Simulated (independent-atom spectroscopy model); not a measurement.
## Ga₂O₃: X-ray fluorescence

Material: Ga₂O₃, density 5.88 g/cm³ (nominal value). Simulated primary fluorescence of a thick homogeneous sample (Sherman equation, xraylib cascade cross sections); no secondary enhancement or detector response. Only a fixed set of main lines is modelled (Kα, Kβ; from Sc Lℓ, Lη, Lα, Lβ1-4,6,15, Lγ1-3; from Gd Mα and Mβ, which are rough), and Siegbahn partners within 80 eV are merged at their weighted mean. Lines under 1 keV or 0.3 % are left out.

Conditions: 30 keV photons, incidence 45°, take-off 45° from the surface.

```
energy (keV)  assignment  relative intensity  depth (μm)
       9.243    Ga Kα1,2               100.0          28
      10.263    Ga Kβ1,3                17.4          35
```

The depth is the 1/e sampling depth of each line in this geometry.

No peak is listed for O: its lines are not excited, lie outside the range or fall under the cut.
